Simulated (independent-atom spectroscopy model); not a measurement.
**Microprobe k-ratios of RbAu**

Material: RbAu, density 6.821 g/cm³ (from a cell in the Crystallography Open Database). Simulated microprobe data: single-scattering Monte Carlo (8000 tracks, Dirac elastic cross sections, Joy-Luo stopping), k-ratios against notional pure-element standards, absorption on the way out, no fluorescence or Coster-Kronig feeding. H to Be give no line.

Beam 20 keV at normal incidence, take-off angle 52.5°.

```
 line  mass share (%)  k-ratio  k / mass fraction  escaping fraction  mean depth (nm)
Rb Lα            30.2    0.281               0.93               0.63              430
Au Mα            69.8    0.545               0.78               0.58              420
```

Run: 0.83 s of CPU time on 1 thread of Intel(R) Xeon(R) Processor @ 2.60GHz (shared host), peak memory 0.87 GiB. The time includes the standards where they had not yet been cached.
